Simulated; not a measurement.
## How far is this NiO₂ from the hull?

The calculation used an electronic-structure code, DFT PBE, scalar-relativistic, plane waves, PAW. All cells share a 420 eV cutoff and Γ-centred k meshes spaced about 0.3 Å⁻¹ or finer (0.25 for metals, 2π included). No spin polarisation.

Energies over the elements count from the elements' standard structures at the same level (O₂ as a molecule), with no fitted energy shifts.

Temperature and zero-point effects are left out. Weakly bound directions are ill-defined at this level, which has no dispersion term (R-3m at 13.2 Å³/atom, R-3m at 12.2 Å³/atom), and this can change margins and order among such cells. No Hubbard U is applied to the 3d shell of Ni.

The competitors are the elements and 3 reference phases of this chemical system (from databases or known types: Ni3O4, NiO, NiO2), relaxed at the same level; other known phases may be missing.

The candidate was reached from: MnO2 type (R-3m).

```cif
data_structure
_symmetry_space_group_name_H-M 'R-3m:H'
_symmetry_Int_Tables_number 166
_cell_length_a 2.8207
_cell_length_b 2.8207
_cell_length_c 17.2786
_cell_angle_alpha 90.000
_cell_angle_beta 90.000
_cell_angle_gamma 120.000
_cell_volume 119.06
loop_
_atom_site_label
_atom_site_type_symbol
_atom_site_symmetry_multiplicity
_atom_site_Wyckoff_symbol
_atom_site_fract_x
_atom_site_fract_y
_atom_site_fract_z
_atom_site_occupancy
Ni1 Ni 3 a 0.00000 0.00000 0.00000 1
O1 O 6 c 0.33333 0.66667 0.05453 1
```

Question: Where does it stand against these competitors?

Answer: Too close to call. Its formation energy is -0.702 eV/atom. The lowest competing phase at this composition is this:

```json
{"phase": "NiO2", "space group": "R-3m (No. 166)", "source": "COD", "share of atoms": "1.0000", "ΔE_f (eV/atom)": "-0.703"}
```

The candidate lies level with this phase within the noise. The guess has relaxed into a known cell: it matches a Materials Project cell. 
